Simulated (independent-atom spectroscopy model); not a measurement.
Simulated: angle-resolved photoelectron peak ratio of a uniform film on a substrate, with effective attenuation lengths from TPP-2M inelastic mean free paths (nominal band gaps) corrected for elastic scattering by the single-scattering albedo, Dirac-Hartree-Slater cross sections, magic-angle geometry in the dipole approximation. Angles are from the surface normal. Film Nb₂O₅ (4.52 g/cm³) on SiO₂ (2.2 g/cm³), photon energy 1253.6 eV, peaks Nb 3d5/2 (film) and Si 2s (substrate).

Attenuation lengths: 1.81 nm for the film peak in the film, 1.88 nm for the substrate peak in the film and 2.93 nm in the substrate.

Task: The model is R = R∞·[1 − exp(−d/(L_f cos θ))]/exp(−d/(L_s cos θ)), with L_f and L_s the lengths of the film and substrate peaks in the film, and R∞ = 3.289 the ratio of the two bulk signals. How thick is the film?

```
emission angle (°)  film/substrate ratio
                 0                  2.11
                10                  2.15
                20                  2.28
                30                  2.53
                40                  2.97
                45                  3.31
                50                  3.78
                55                  4.46
```

Result: d = 0.91 nm. At normal emission 1 − exp(−d/L_f) = 0.395 and exp(−d/L_s) = 0.617, which gives R ≈ 2.11.
